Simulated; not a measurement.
An input:

Input:
```yaml
crystal:
  lattice:
    - [8.1905593045, 0.0, 0.0]
    - [0.0, 13.1655707418, 0.0]
    - [-4.9087248692, 0.0, 7.7294618377]
  atoms:
    - { symbol: S, position: [0.6490830149, 0.6542056094, 0.3215581247] }
    - { symbol: S, position: [0.3509169851, 0.3457943906, 0.6784418753] }
    - { symbol: S, position: [0.3509169851, 0.6542056094, 0.1784418753] }
    - { symbol: S, position: [0.6490830149, 0.3457943906, 0.8215581247] }
    - { symbol: S, position: [0.8134065132, 0.4203554877, 0.3368937091] }
    - { symbol: S, position: [0.1865934868, 0.5796445123, 0.6631062909] }
    - { symbol: S, position: [0.1865934868, 0.4203554877, 0.1631062909] }
    - { symbol: S, position: [0.8134065132, 0.5796445123, 0.8368937091] }
    - { symbol: S, position: [0.7452922998, 0.5564624901, 0.2084154367] }
    - { symbol: S, position: [0.2547077002, 0.4435375099, 0.7915845633] }
    - { symbol: S, position: [0.2547077002, 0.5564624901, 0.2915845633] }
    - { symbol: S, position: [0.7452922998, 0.4435375099, 0.7084154367] }
    - { symbol: S, position: [0.5850854748, 0.3220047869, 0.1992626368] }
    - { symbol: S, position: [0.4149145252, 0.6779952131, 0.8007373632] }
    - { symbol: S, position: [0.4149145252, 0.3220047869, 0.3007373632] }
    - { symbol: S, position: [0.5850854748, 0.6779952131, 0.6992626368] }
    - { symbol: S, position: [0.0807962392, 0.2055266002, 0.882935197] }
    - { symbol: S, position: [0.9192037608, 0.7944733998, 0.117064803] }
    - { symbol: S, position: [0.9192037608, 0.2055266002, 0.617064803] }
    - { symbol: S, position: [0.0807962392, 0.7944733998, 0.382935197] }
    - { symbol: S, position: [0.2466379856, 0.9712451354, 0.0277688684] }
    - { symbol: S, position: [0.7533620144, 0.0287548646, 0.9722311316] }
    - { symbol: S, position: [0.7533620144, 0.9712451354, 0.4722311316] }
    - { symbol: S, position: [0.2466379856, 0.0287548646, 0.5277688684] }
    - { symbol: S, position: [0.3109884205, 0.1086595567, 0.964371913] }
    - { symbol: S, position: [0.6890115795, 0.8913404433, 0.035628087] }
    - { symbol: S, position: [0.6890115795, 0.1086595567, 0.535628087] }
    - { symbol: S, position: [0.3109884205, 0.8913404433, 0.464371913] }
    - { symbol: S, position: [0.1489544708, 0.8744461415, 0.8212543092] }
    - { symbol: S, position: [0.8510455292, 0.1255538585, 0.1787456908] }
    - { symbol: S, position: [0.8510455292, 0.8744461415, 0.6787456908] }
    - { symbol: S, position: [0.1489544708, 0.1255538585, 0.3212543092] }
kpoints:
  mp_grid: { grid: [4, 2, 4] }
hamiltonian:
  xc: r2scan
  dispersion: d4
  pseudopotentials: { kind: paw }
scf:
  occupations: { method: gaussian, width: 0.01 }
relax:
  f_tol: 0.01
  max_steps: 60
  cell: { stress_tol: 0.008 }
output: { eigenvalues: true }
```

Question: How many symmetry operations and irreducible k-points will the run report?

Answer: 4 operations, 20 of 32 k-points.

Question: With a cutoff of 500 eV, how many plane waves at Γ?

Answer: 21155.

It took roughly 29 core-minutes on shared server cores.

Space group P2/c. The workflow started from a Materials Project entry (that database holds measured and hypothetical structures alike); the Crystallography Open Database files this formula in space group No. 13, but the cells were not matched. It is not the phase usual at ambient conditions (space group No. 70). Symmetry was held in the r²SCAN+D4 relaxation; whether a distortion lowers the energy is not shown.

Potentials: the later of the program's two PAW sets.

The program is a plane-wave DFT code.
